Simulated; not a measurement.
A run. Input:

Input:
```yaml
crystal:
  lattice:
    - [0.0, 2.962775746, 2.962775746]
    - [2.962775746, 0.0, 2.962775746]
    - [2.962775746, 2.962775746, 0.0]
  atoms:
    - { symbol: Rb, position: [0.5, 0.5, 0.5] }
    - { symbol: H, position: [0.0, 0.0, 0.0] }
kpoints:
  mp_grid: { grid: [8, 8, 8] }
basis: { xc_grid: 2 }
hamiltonian:
  xc: pbesol
  pseudopotentials: { kind: paw }
scf:
  occupations: { method: gaussian, width: 0.01 }
relax:
  f_tol: 0.002
  max_steps: 60
  cell: { stress_tol: 0.008 }
output: { eigenvalues: true }
```

Output (shortened):

```
Pseudopotential: Rb, paw, valence charge 9
Pseudopotential: H, paw, valence charge 1
Functional definition: PBEsol
Crystal: 2 atoms, lattice volume = 52.015 Å³
Basis set: ecut = 420 eV, 965 PW (Γ), exchange–correlation on 60×60×60 points (8 copies of the dense FFT grid, shifted against one another)
Bands: 9, of which v1, the nominal top of the filled ones, is band 5 counted from 1 (4 counted from 0)
Symmetry: 48 space group operations
Space group: Fm-3m (ITA 225), of the structure as read, at distance tolerance 3.7e-5 Å
k-points: 29 of 512
SCF iter   1: F=—  HF=-3232.976268 eV  |F-HF|=—  |Δ(HF+E_count)|=         —  Δρ=4.88e-3  dr2=1.26e-2  ethr=1.77e-3  ⟨swp⟩=6.9  Hψ=2220  notcnv=0
preconditioner: auto → none
SCF iter   2: F=—  HF=-3232.972671 eV  |F-HF|=—  |Δ(HF+E_count)|=   3.60e-3  Δρ=1.03e-3  dr2=5.04e-4  ethr=1.26e-4  ⟨swp⟩=2.1  Hψ=622  notcnv=0
SCF iter   3: F=—  HF=-3232.972596 eV  |F-HF|=—  |Δ(HF+E_count)|=   7.57e-5  Δρ=2.02e-4  dr2=1.31e-5  ethr=5.04e-6  ⟨swp⟩=2.0  Hψ=400  notcnv=0
SCF iter   4: F=—  HF=-3232.972606 eV  |F-HF|=—  |Δ(HF+E_count)|=   1.04e-5  Δρ=4.97e-5  dr2=6.25e-7  ethr=1.31e-7  ⟨swp⟩=2.4  Hψ=378  notcnv=0
iter 5 did not close the SCF: its close was put off for the readings that it lacked (scf_convergence_deferred on its scf_iter line)
SCF iter   5: F=-3232.972607 eV  HF=-3232.972607 eV  |F-HF|=1.97e-10  |Δ(HF+E_count)|=   5.87e-7  Δρ=4.40e-6  dr2=1.23e-8  ethr=6.25e-9  ⟨swp⟩=2.2  Hψ=386  notcnv=0
SCF iter   6: F=-3232.972607 eV  HF=-3232.972607 eV  |F-HF|=1.60e-10  |Δ(HF+E_count)|=   4.16e-9  Δρ=1.03e-6  dr2=3.49e-10  ethr=1.23e-10  ⟨swp⟩=2.3  Hψ=935  notcnv=0
SCF 1 converged in 6 iterations: F = -3232.972607 eV  dr2 = 3.49e-10
relax step   1: F+E_penalty+E_count = -3232.97260654 eV  Δ(F+E_penalty+E_count) = +0.000e0 eV  max|allowed force component| = 0.0 eV/Å  Δτ_max = 0.0000 Å  P = +0.008 GPa  Ω = 52.015 Å³  (6 SCF iters, dr2 threshold 1.00e-7 eV, accepted)
Crystal: 2 atoms, lattice volume = 52.015 Å³
iter 1 solved again at ethr=3.43e-8 eV; its pass at ethr=3.10e-3 eV (dr2=3.43e-6 eV) is discarded
SCF iter   1: F=—  HF=-3232.972606 eV  |F-HF|=—  |Δ(HF+E_count)|=         —  Δρ=9.79e-7  dr2=3.35e-10  ethr=3.43e-8  ⟨swp⟩=4.3  Hψ=3253  notcnv=0
preconditioner: auto → none
SCF iter   2: F=—  HF=-3232.972607 eV  |F-HF|=—  |Δ(HF+E_count)|=   6.44e-7  Δρ=4.46e-7  dr2=4.51e-11  ethr=3.35e-12  ⟨swp⟩=2.8  Hψ=482  notcnv=0
SCF iter   3: F=—  HF=-3232.972607 eV  |F-HF|=—  |Δ(HF+E_count)|=  9.50e-11  Δρ=9.75e-8  dr2=3.48e-12  ethr=4.51e-13 (applied; sched 1.00e-12)  ⟨swp⟩=2.2  Hψ=367  notcnv=0
SCF iter   4: F=-3232.972607 eV  HF=-3232.972607 eV  |F-HF|=1.82e-12  |Δ(HF+E_count)|=  1.00e-11  Δρ=1.01e-8  dr2=3.33e-14  ethr=1.00e-12  ⟨swp⟩=5.8  Hψ=977  notcnv=0
SCF 2 converged in 4 iterations: F = -3232.972607 eV  dr2 = 3.33e-14
relax step   2: F+E_penalty+E_count = -3232.97260654 eV  Δ(F+E_penalty+E_count) = -1.141e-10 eV  max|allowed force component| = 0.0 eV/Å  Δτ_max = 0.0000 Å  P = +0.008 GPa  Ω = 52.015 Å³  stress off target by 7.66e-3 GPa  SCF on the basis re-selected at this …
basis re-selected at this cell: Δ(F+E_penalty+E_count) = -1.141e-10 eV, ΔP =  0.000 GPa vs the last step
the relaxation is at rest under the 48 symmetry operations that the run kept from its start: a minimum is not shown …
SCF converged after 4 iterations
Stability not checked: this state was not tested for a lower state beside it, because too few of the mixer's solves of this state at the end of the SCF gave a …
Free energy (F): -3232.972607 eV
Harris-Foulkes:  -3232.972607 eV  (|F-HF|=1.82e-12)
Internal energy: -3232.972607 eV  (E = F + TS)
E sigma→0 (E₀):  -3232.972607 eV
Fermi energy:    3.835262 eV
--- Per-component energies (eV) ---
  E_band       = -89.746322
  E_kinetic    = 205.484046
  E_local      = -567.694307  (includes V_loc(G=0)·N_el)
  E_nonlocal   = 176.021429
  E_hartree    = 141.315288
  E_xc         = -137.957210
  E_vxc        = -147.596868  (∫ρ·V_xc dr)
  E_paw        = -2569.623653  (= ΣΔE_a)
  E_vpaw       = -38.590131  (= ΣTr[D̂ρ^β])
  E_aug_tail   = -0.001066  (compensation charges beyond the density's cutoff)
  E_ewald      = -480.640804
  E_core_change = 0.123671  (= ΣΔE_core)
  E_smearing   =  0.000000  (= −TS)
  E_closure    =  0.000000  (closes the sum)
  Σ components = -3232.972607   (vs F -3232.972607, Δ=0.00e0)
  [band-id]    e_kinetic+e_local+e_nonlocal+2·e_hartree+e_vxc+e_vpaw+e_augmentation_tail = -89.746323   (vs E_band -89.746322, Δ=-8.93e-7)
--- Forces (eV/Å), atoms counted from 1 ---
  atom   1  Rb     0.00000000     0.00000000     0.00000000
  atom   2  H      0.00000000     0.00000000     0.00000000
  max |Σ_I F_I| component: 0.0 eV/Å
--- Stress (GPa, compression-positive) ---
        0.007661       0.000000       0.000000
        0.000000       0.007661       0.000000
        0.000000       0.000000       0.007661
  P = ⅓ Tr σ = 0.0077 GPa (0.077 kbar)
--- Band table (eV; the first three rows and the last of 29) ---
  k-point 0: bands = ["-23.6176", "-7.4841", "-7.4841", "-7.4841", "0.4421", "9.2747", "9.2747", "9.2747", "9.4008"]
  k-point 1: bands = ["-23.6105", "-7.5806", "-7.4939", "-7.4939", "0.6863", "8.4491", "9.3320", "9.3765", "9.3765"]
  k-point 2: bands = ["-23.5933", "-7.7999", "-7.5173", "-7.5173", "1.3166", "6.9870", "9.2235", "9.2235", "9.4886"]
  k-point 28: bands = ["-23.5530", "-7.8404", "-7.8404", "-7.7024", "2.0023", "7.3041", "7.3041", "8.6462", "12.6214"]
--- Relaxed structure (1 steps of the walk, 1 accepted, 1 SCFs on fresh bases) ---
  F+E_penalty+E_count = -3232.97260654 eV   max|allowed force component| = 0.0 eV/Å   (the final SCF, on the basis selected at the relaxed cell)
  cell:  # Å, volume = 52.0147 Å³
    - [0.0, 2.962775746, 2.962775746]
    - [2.962775746, 0.0, 2.962775746]
    - [2.962775746, 2.962775746, 0.0]
  atoms:
    - { symbol: Rb, position: [0.5, 0.5, 0.5] }
    - { symbol: H, position: [0.0, 0.0, 0.0] }
```

Cost: about 2.8 core-seconds (a rough figure) on shared cores.

The first step of the workflow began from a Materials Project structure, measured or hypothetical; the Crystallography Open Database files this formula in space group No. 225, but the cells were not matched. Whether it is the stable phase at ambient conditions was not checked. The PBEsol relaxation kept the symmetry of its start; whether a distortion lowers the energy is not shown. Spin–orbit coupling is left out wherever it is not named.

Potentials: the later of the program's two PAW sets.

The program is a plane-wave DFT code.
